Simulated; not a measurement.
Relaxing a structure of AlNi$_{3}$

The start is a randomly generated symmetric cell of AlNi3 (space group No. 10). A full variable-cell relaxation at zero pressure is run with PBEsol (plane waves to 420 eV, PAW, scalar-relativistic). The first steps use a coarse 14×6×10 k-mesh.

Input geometry:
```yaml
crystal:
  lattice:
    - [2.32821, 0.00000, 0.00000]
    - [0.00000, 6.02840, 0.00000]
    - [-0.97576, 0.00000, 3.18899]
  atoms:
    - { symbol: Al, position: [0.00000, 0.00000, 0.50000] }
    - { symbol: Ni, position: [0.00000, 0.63788, 0.50000] }
    - { symbol: Ni, position: [0.00000, 0.36212, 0.50000] }
    - { symbol: Ni, position: [0.50000, 0.00000, 0.00000] }
```
Spin-polarised start, with parallel moments on Ni.

| Item | Result |
|---|---|
| Outcome | The space group goes from P2/m (No. 10) to Pmmm (No. 47), with 4 atoms in the primitive magnetic cell |
| Energy released | about 1.9 eV/atom |
| Volume change | +44.3 %, from 11.19 to 16.15 Å³/atom |
| Shortest distances (start → end) | The closest pairs of elements (up to four, under 3.6 Å), start → end: Ni–Ni 1.66 → 2.25 Å; Al–Ni 1.73 → 2.25 Å; Al–Al 2.33 → 2.45 Å |
| Moments at the end | net 0.31 μB/atom, ferromagnetic |
| Optimiser moves | 18 |

Final values are on a 19×12×7 k-mesh of the relaxed cell. The start holds a very short contact (Ni–Ni 1.66 Å). Spin state reached: ferromagnetic (net 0.31 μB/atom), from parallel starting moments; other spin orders were not run from this start.

The run could not lose the symmetry of its start, so the end can be a saddle point.

The relaxed structure here is a generated cell of AlNi3: the first start was made by a random draw of sites in a space group, and the end was not matched to a known phase here, so it may be hypothetical. Known forms of AlNi3 include space group No. 221.
